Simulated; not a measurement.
Crystals of one structure type (CsCl type), relaxed and computed with plane-wave PAW PBE.

| crystal | a (Å) | ΔH_f (eV/atom) | B₀ by P(V) fit (GPa) |
|---|---|---|---|
| SiMo | 3.046 | -0.10 | 212 |
| MoP | 3.003 | -0.37 | 234 |
| GeMo | 3.126 | 0.13 | 185 |
| ZrMo | 3.341 | 0.07 | 150 |
| MoPd | 3.159 | 0.47 | 212 |
| TeMo | 3.336 | 0.35 | 155 |
| MoW | 3.172 | -0.01 | 280 |
| MoPt | 3.176 | 0.23 | 245 |

Constructed cells (a structure type filled with these elements, in neither database checked): SiMo, CsCl type; MoP, CsCl type; GeMo, CsCl type. Typed or built starts, not in the databases checked: ZrMo, CsCl type; MoPd, CsCl type; TeMo, CsCl type; MoW, CsCl type; MoPt, CsCl type. All cells were relaxed under the symmetry of their starts (and spin orders); stability against distortions was not tested throughout. Rows with no word on spin ran without spin polarisation. Scalar-relativistic: spin–orbit coupling is off unless named, which matters more the heavier the elements.

Potentials: the later of the program's two PAW sets.

Formation energies count from the lowest solids of the elements computed at the same level, not from gases.
